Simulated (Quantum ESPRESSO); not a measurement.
**Kohn-Sham bands of HgO (Pnma)**

```xyz
8
Lattice="6.6961 0.0000 0.0000 0.0000 5.5642 0.0000 0.0000 0.0000 3.5851" Properties=species:S:1:pos:R:3 pbc="T T T"
Hg    -2.5778    -1.3911    -0.9100
Hg     2.5778     1.3911     0.9100
Hg    -0.7702     1.3911     0.8825
Hg     0.7702    -1.3911    -0.8825
O     -0.9164    -1.3911     0.2956
O      0.9164     1.3911    -0.2956
O     -2.4317     1.3911    -1.4969
O      2.4317    -1.3911     1.4969
```

Structure: Materials Project mp-1224, symmetrised, not relaxed again. COD (Crystallography Open Database) has the formula in 2 space groups, this one among them (matched by group alone). Computed values, not measurements, from PBEsol: Quantum ESPRESSO (norm-conserving PseudoDojo potentials, cutoff 68 Ry, no spin polarisation, no spin-orbit coupling) on a Γ-centred 4×4×6 mesh, then Wannier90. Density: 6×6×8 mesh, cold smearing 0.01 Ry. The cell is built of weakly bound layers, chains or molecules. Database cells relaxed without dispersion often hold them too far apart, which can enlarge gaps and weakens couplings between them; spacing and stacking were not compared with the measured crystal. Spin-orbit coupling is left out although heavy elements are present.

Energies are relative to the valence-band maximum; weights are on the orthonormalised atomic waves of the pseudopotential files, averaged over the group. 104 electrons a cell are treated as valence.

```
bands  from (eV)  to (eV)  filling  weight on atomic waves
-----  ---------  -------  -------  ----------------------
1–4      -113.73  -113.73   filled                     ___
5–16      -62.14   -61.92   filled                     ___
17–20     -17.70   -16.80   filled                     ___
21–40      -7.70    -4.58   filled                     ___
41–52      -3.96     0.00   filled                     ___
```

Q: Which atomic shells make up each group?

A: 
- 1–4, weight on atomic waves: Hg 5s 100 %
- 5–16, weight on atomic waves: Hg 5p 100 %
- 17–20, weight on atomic waves: O 2s 88 %, Hg 6s 6 %, Hg 5d 5 %
- 21–40, weight on atomic waves: Hg 5d 86 %, O 2p 11 %
- 41–52, weight on atomic waves: O 2p 66 %, Hg 5d 18 %, Hg 6s 13 %

The Kohn-Sham gap over both meshes and the path is 1.12 eV.
